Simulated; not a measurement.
Cu₃N in space group Pm-3m (No. 221; N on 1a, Cu on 3d), PBEsol in a plane-wave PAW code, all energies at zero smearing, with the estimated change up to a 700 eV cutoff added, with one set of potentials and settings (totals compare only within such a set). Cell of 4 atoms (1 N, 3 Cu): -20143.687 eV.

| element | reference phase | E (eV/atom) |
|---|---|---|
| N | P2_13, 8 atoms in the cell | -378.4882 |
| Cu | Fm-3m, 1 atoms in the cell | -6588.7768 |

Formation energy per atom, worked out: (-20143.687 − 1×(-378.4882) − 3×(-6588.7768))/4 = 0.283 eV/atom (27 kJ per mol of atoms), at 0 K, without zero-point energy or fitted corrections.

The cell was relaxed with PBEsol under the symmetry of its start. The run is not spin-polarised. The volume moved by 20 % from the start of the relaxation. Its formation energy is positive at this level, so the cell may be metastable or incomplete. The references are the lowest solids computed at this level, not always the standard phases (solids in place of the gases).

Potentials: the later of the program's two PAW sets.
